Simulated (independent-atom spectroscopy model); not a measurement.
Model calculation of the refractive index n = 1 − δ + i β from Henke atomic scattering factors, independent atoms; the tables cover 30 eV to 30 keV.

The intended calculation: KHg₆, density 10.19 g/cm³, photon energy 1253.6 eV.

Q: The run returned δ = 7.432e-05 and β = 2.677e-05. What was wrong with the input?

A: The density was typed ten times too small, and δ and β scale with it. The sound input gives δ = 7.432e-04 and β = 2.677e-04. The typed input was:

```yaml
formula: KHg6
density: 1.019   # g/cm3
photon_energy: 1253.6   # eV
```
